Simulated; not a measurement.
CoRhN2:
```
CELL_PARAMETERS angstrom
      1.35666     0.78327     6.03517
     -1.35666     0.78327     6.03517
      0.00000    -1.56654     6.03517
ATOMIC_POSITIONS crystal
  Co 0.50000 0.50000 0.50000
  Rh 0.00000 0.00000 0.00000
  N  0.89342 0.89342 0.89342
  N  0.10658 0.10658 0.10658
```
The run is spin-polarised; directions of the spins, atom by atom: ↑ 0 0 0.

This is the r²SCAN-relaxed structure.

**Question.** All from r²SCAN (plane waves, PAW), unless another level is named. Give the electronic character.

**Answer.** metallic (no gap).

**Question.** What about the formation energy from the elements (no fitted shifts)?

**Answer.** 0.39 eV/atom.

**Question.** Next, the density of states at the Fermi level?

**Answer.** 0.71 states/eV per atom (mean over ±0.08 eV).

Space group R-3m. The start of the workflow was typed in or built on a structure type; neither database checked (COD, Materials Project) lists it. Whether it is the stable phase at ambient conditions was not checked. The r²SCAN relaxation kept the symmetry of its start; its stability against distortions is not shown here. Spin order of the final state: ferromagnetic, the only order run, not a proven ground state. Its formation energy is positive at this level, so the cell may be metastable or incomplete. Other orbital occupations within this spin state were not tried. No Hubbard U is applied. The references are the lowest solids computed at this level, not always the standard phases (solids in place of the gases). Spin–orbit coupling is left out wherever it is not named.

Potentials: the earlier of the program's two PAW sets. The files were generated under PBE; for other functionals the program regenerates the frozen cores, and for LDA and PBEsol the local potential too.
